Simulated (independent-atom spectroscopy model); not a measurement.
**BiF₄: ion backscattering**

Material: BiF₄, density 5.954 g/cm³ (from a DFT-relaxed cell). Calculated for a thin film: kinematic factor at the mean atomic weight, Rutherford cross section in the laboratory frame with L'Ecuyer screening, area = atoms × cross section. Energy loss, isotope splitting and nuclear resonances are left out, resolution is ideal, and atoms about as light as the ion give no peak.

Input settings:

```yaml
task: "rbs"
elements: ["Bi", "F"]
counts: [1, 4]
density: 5.954   # g/cm^3
ion: "He"
ion_energy: 2.0   # MeV
scattering_angle: 120   # deg
```

Conditions: 2 MeV ⁴He ions, scattering angle 120°.

```csv
energy (keV),assignment,relative intensity,kinematic factor,cross section (b/sr)
1052,F,4.5,0.5258,0.177
1888,Bi,100.0,0.9442,15.6
```

Question: How do the shares of the listed intensity compare with the atomic fractions?

Answer: Bi: 95.7 % of the intensity, 20.0 % of the atoms; F: 4.3 % of the intensity, 80.0 % of the atoms. The Rutherford cross section grows roughly as Z².
